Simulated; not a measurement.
NbP (I4_1md), relaxed and computed with several functionals (plane waves, PAW).

```csv
functional,a (Å),c (Å),V (Å³/atom),ΔH_f (eV/atom),B₀ by P(V) fit (GPa)
PBEsol,3.320,11.288,15.56,-1.11,200
LDA,3.304,11.229,15.32,-1.12,208
PBE,3.347,11.427,16.00,-1.04,186
```

All cells were relaxed under the symmetry of their starts (and spin orders); stability against distortions was not tested throughout. Rows with no word on spin ran without spin polarisation. Scalar-relativistic: spin–orbit coupling is off unless named, which matters more the heavier the elements.

Potentials: the earlier of the program's two PAW sets. The files were generated under PBE; for other functionals the program regenerates the frozen cores, and for LDA and PBEsol the local potential too.

The program is a plane-wave DFT code.

Formation energies count from the lowest solids of the elements computed at the same level, not from gases.
